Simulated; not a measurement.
Crystals of one structure type (wurtzite) and one family of elements, relaxed and computed with an electronic-structure code at the PBEsol level (PAW).

```
crystal  V (Å³/atom)  K_Hill (GPa)
-------  -----------  ------------
BN              5.88           385
GaN            11.37           189
BP             11.54           170
BAs            13.53           141
AlP            20.46          86.9
GaAs           22.64             ?
AlAs           22.84          72.2
```

Q: Fit a straight line to ln K against ln V and predict the withheld value.

A: Least squares on the 6 shown rows: ln K = -1.23 × ln V + (8.161), with a scatter of 4 %. For GaAs this gives 75.5. The run itself gave 69.3, outside the scatter: the line misses something about this case.

Not the usual ambient phase: BN, wurtzite; BP, wurtzite; BAs, wurtzite; AlP, wurtzite; GaAs, wurtzite; AlAs, wurtzite. All cells were relaxed under the symmetry of their starts (and spin orders); stability against distortions was not tested throughout. Scalar-relativistic: spin–orbit coupling is off unless named, which matters more the heavier the elements.

Potentials: the later of the program's two PAW sets.
